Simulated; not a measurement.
## Will Sn and Pb mix in SnO?

The calculation used DFT PBE, scalar-relativistic, plane waves, PAW. Settings: 420 eV cutoff, 8×8×8 k-mesh, Gaussian smearing of 0.01 eV, no spin polarisation.

The relaxed crystal:

```xyz
12
Lattice="0.0000 0.0000 5.0662 -3.8683 -3.8683 0.0000 7.7365 -3.8683 0.0000" Properties=species:S:1:pos:R:3 pbc="T T T"
Sn    0.0000   -1.9341    1.1590
Sn    3.8683   -5.8024    1.1590
Sn    3.8683   -1.9341    1.1590
Sn    1.9341   -3.8683    3.9072
Sn   -1.9341   -3.8683    3.9072
Sn    5.8024   -3.8683    3.9072
O     1.9341   -1.9341    0.0000
O    -1.9341   -1.9341    0.0000
O     1.9341   -5.8024    0.0000
O     3.8683   -3.8683    0.0000
O     0.0000   -3.8683    0.0000
O     0.0000    0.0000    0.0000
```

Pb takes some of the 6 Sn sites (atoms counted from 1 above); cell and atoms relax within the symmetry of each ordered start. Mixing energies are taken at zero smearing, per mixed site, over the two end members in this structure (P4/nmm (129); 18.95 and 22.90 Å³/atom), which needn't be the usual structure of either.

Spin–orbit coupling is left out, which can shift energies with elements as heavy as these.


```
x(Pb) sites with Pb  ΔH (meV/site)
0.500          1 3 6          -31.1
0.833      2 3 4 5 6          -11.4
```

Q: Read these as a regular solution, ΔH = Ω x(1 − x). What Ω does each fraction give, and does one Ω describe them?

A:
```json
{"x(Pb)": "0.500", "x(1 − x)": "0.2500", "Ω (meV)": "-124", "ideal entropy (k_B/site)": "0.693"}
{"x(Pb)": "0.833", "x(1 − x)": "0.1389", "Ω (meV)": "-82", "ideal entropy (k_B/site)": "0.451"}
```

A least-squares fit gives Ω = -114 meV. The values spread by 42 meV, so the parabola is a rough summary: ordered cells differ in their arrangement as well as their fraction, and the curve can be lopsided.

Q: What does that say about mixing at finite temperature?

A: ΔH < 0 at all fractions computed: these ordered cells lie below the end members, which points to ordering rather than separation on cooling, though a random alloy needn't have ΔH < 0. The scale |Ω|/2k_B = 660 K shows how far up ordering could reach in mean field, but these are already ordered cells, so a random alloy would lie higher. The estimate takes small ordered cells for a random alloy and leaves out vibrations, short-range order, melting and other structures, so it gives a scale, not a phase diagram.

Cost: 4 runs of about 57 core-minutes in all, on Intel Xeon Platinum 8259CL (Skylake/Cascade Lake) (shared hosts).